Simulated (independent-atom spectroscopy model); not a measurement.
## Nd₂SO₂: X-ray fluorescence

Material: Nd₂SO₂, density 6.395 g/cm³ (from a cell in the Crystallography Open Database). Calculated with the Sherman equation for a thick sample under monochromatic light: primary fluorescence only, ideal detector. Only a fixed set of main lines is modelled (Kα, Kβ; from Sc Lℓ, Lη, Lα, Lβ1-4,6,15, Lγ1-3; from Gd Mα and Mβ, which are rough), and Siegbahn partners within 80 eV are merged at their weighted mean. Lines under 1 keV or 0.3 % are left out.

Conditions: 12 keV photons, incidence 45°, take-off 45° from the surface.

```tsv
energy (keV)	assignment	relative intensity	depth (μm)
2.307	S Kα1,2	0.68	0.59
4.633	Nd Lℓ	3.2	2.4
5.146	Nd Lη	1.5	2.9
5.228	Nd Lα1,2	100.0	2.9
5.722	Nd Lβ1	66.1	3.4
5.723	Nd Lβ4	9.9	3.4
5.829	Nd Lβ3	15.1	3.5
5.893	Nd Lβ6	1.1	3.6
6.090	Nd Lβ2,15	21.1	3.8
6.604	Nd Lγ1	7.5	2.3
6.894	Nd Lγ2,3	3.4	2.0
```

The depth is the 1/e sampling depth of each line in this geometry.

Question: How do the shares of the listed intensity compare with the atomic fractions?

Answer: Nd: 99.7 % of the intensity, 40.0 % of the atoms; S: 0.3 % of the intensity, 20.0 % of the atoms. Excitation, fluorescence yield and absorption in the matrix differ from line to line. No peak is listed for O (not excited, outside the range or under the cut).
